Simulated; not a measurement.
ZnSnP₂:
```xyz
8
Lattice="-2.8512 2.8512 5.7179 2.8512 -2.8512 5.7179 2.8512 2.8512 -5.7179" Properties=species:S:1:pos:R:3 pbc="T T T"
Zn     0.0000     2.8512     2.8590
Zn     0.0000     0.0000     0.0000
Sn     2.8512     0.0000     2.8590
Sn     0.0000     0.0000     5.7179
P      1.2989     1.4256     1.4295
P     -1.4256     1.5522     4.2885
P      1.5522     1.4256     7.1474
P      4.2768     1.2989    -1.4295
```

Relaxed with PBE. Independent-particle spectrum: no excitons, no local fields, no scissors shift; 0.1 eV broadening; ε₁ of the summed bands alone.

Problem. Tabulate the dielectric function from DFT-PBE with PAW potentials.

Solution. 

```csv
E (eV),ε₁ xx,ε₂ xx,ε₁ zz,ε₂ zz
0.0,13.23,0.00,13.03,0.00
0.3,13.42,0.00,13.21,0.00
0.6,14.25,0.07,14.01,0.07
0.9,14.89,1.32,14.65,1.26
1.2,15.38,1.96,15.14,1.84
1.5,16.73,2.80,16.52,2.62
1.8,19.63,5.70,19.85,5.83
2.1,16.95,14.25,14.96,13.61
2.4,9.56,10.89,10.71,9.99
2.7,10.66,9.65,11.15,10.49
3.0,11.37,9.56,10.87,9.17
3.3,13.39,10.74,14.46,11.39
3.6,12.01,16.04,11.81,16.46
3.9,8.52,18.10,5.45,20.94
4.2,4.05,21.60,-0.66,15.39
4.5,-2.80,19.28,0.30,15.87
4.8,-4.56,13.81,-2.19,12.84
5.1,-4.64,12.00,-2.39,11.87
5.4,-5.35,9.89,-4.16,12.37
5.7,-4.80,8.24,-5.00,8.58
6.0,-4.67,6.90,-4.24,7.55
6.3,-4.46,6.10,-4.48,6.85
6.6,-4.61,5.27,-4.87,5.66
6.9,-4.14,4.32,-4.62,4.41
7.2,-3.97,3.50,-4.03,3.16
7.5,-3.35,2.97,-3.24,2.91
7.8,-3.03,2.67,-2.87,2.71
8.1,-2.55,2.49,-2.56,2.60
8.4,-2.52,2.34,-2.62,2.38
8.7,-2.38,2.06,-2.29,1.93
9.0,-2.09,1.81,-1.95,1.83
9.3,-2.00,1.86,-1.85,1.93
9.6,-2.01,1.48,-1.93,1.70
9.9,-1.78,1.31,-1.84,1.49
10.2,-1.57,1.17,-1.66,1.27
10.5,-1.45,1.05,-1.52,1.12
10.8,-1.33,0.95,-1.38,1.01
11.1,-1.21,0.82,-1.29,0.87
11.4,-1.03,0.75,-1.13,0.77
11.7,-0.92,0.75,-1.00,0.72
12.0,-0.87,0.73,-0.93,0.69
```

Problem. From ε at 2.6 eV (xx: 10.73 + 9.53i), find n, k, the normal reflectivity and the absorption coefficient.

Solution. n = 3.54, k = 1.346, R = 37 %, α = 2kE/ħc = 350000 cm⁻¹.

With all bands, ε∞ without local fields is 13.3 (xx = yy), 13.1 (zz).

Space group I-42d (chalcopyrite). Symmetry was held in the PBE relaxation. Scalar-relativistic: spin–orbit coupling is off unless named, which matters more the heavier the elements.

Potentials: the later of the program's two PAW sets.
